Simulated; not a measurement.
The relaxed structure here is a generated cell of Si2Ni: the first start was made by placing the elements on the sites of a structure type, and the end was not matched to a known phase here, so it may be hypothetical. Known forms of Si2Ni include space group No. 225.

The end point of a relaxation of Si₂Ni. Space group P4/nmm (No. 129). Method: PBE (plane waves to 420 eV, PAW, scalar-relativistic).

```cif
data_Ni2Si4
_chemical_formula_sum 'Si4 Ni2'
_space_group_name_H-M_alt 'P4/nmm :1'
_space_group_IT_number 129
_space_group_name_Hall 'P 4ab 2ab -1ab'
_cell_length_a 3.52938
_cell_length_b 3.52938
_cell_length_c 6.23738
_cell_angle_alpha 90.000
_cell_angle_beta 90.000
_cell_angle_gamma 90.000
loop_
_space_group_symop_operation_xyz
  'x, y, z'
  '-y+1/2, x+1/2, z'
  '-x, -y, z'
  'y+1/2, -x+1/2, z'
  'x+1/2, -y+1/2, -z'
  '-y, -x, -z'
  '-x+1/2, y+1/2, -z'
  'y, x, -z'
  '-x+1/2, -y+1/2, -z'
  'y, -x, -z'
  'x+1/2, y+1/2, -z'
  '-y, x, -z'
  '-x, y, z'
  'y+1/2, x+1/2, z'
  'x, -y, z'
  '-y+1/2, -x+1/2, z'
loop_
_atom_site_label
_atom_site_type_symbol
_atom_site_symmetry_multiplicity
_atom_site_Wyckoff_symbol
_atom_site_fract_x
_atom_site_fract_y
_atom_site_fract_z
_atom_site_occupancy
Si1 Si 2 a 0.00000 0.00000 0.00000 1
Si2 Si 2 c 0.50000 0.00000 0.38137 1
Ni1 Ni 2 c 0.00000 0.50000 0.24761 1
```

```yaml
volume_per_atom: 12.95 Å³
band_gap: zero (metallic)
Density of states at the Fermi level: about 0.38 states/eV/atom (0.05 eV Fermi–Dirac broadening, 13×13×8 k-mesh)
magnetic_moment: zero (the starting moments vanished)
shortest_distances: Ni–Si 2.31 Å; Si–Si 2.50 Å; Ni–Ni 3.53 Å
k-mesh: 13×13×8
```

Band energies at high-symmetry points (eV from the Fermi level; labels of this space group; no spin-orbit coupling), from −5 eV up to 1.7 eV:

| point | energies |
|---|---|
| Γ | -4.83 -4.83 -4.78 -4.02 -3.78 -3.77 -2.98 -2.98 -2.73 -2.67 -2.67 -2.55 -0.11 0.82 0.97 1.69 1.69 1.72 |
| X | -3.81 -3.81 -3.53 -3.53 -3.29 -3.29 -2.59 -2.59 -2.37 -2.37 0.51 0.51 |
| M | -4.04 -4.04 -3.87 -3.87 -2.73 -2.73 -2.39 -2.39 -2.19 -2.19 -0.52 -0.52 -0.04 -0.04 |
| Z | -4.83 -4.83 -4.64 -3.96 -3.45 -3.45 -2.87 -2.68 -2.61 -2.28 -1.23 -1.23 -0.84 -0.84 0.61 0.83 0.86 |
| R | -4.66 -4.66 -4.00 -4.00 -3.36 -3.36 -2.99 -2.99 -2.73 -2.73 -2.36 -2.36 0.49 0.49 0.57 0.57 |
| A | -3.82 -3.82 -2.71 -2.71 -2.67 -2.67 -2.39 -2.39 -2.07 -2.07 0.53 0.53 |

No spin polarisation in the result: the starting moments vanished. A magnetic state may lie lower.

The run could not lose the symmetry of its start, so the end can be a saddle point.
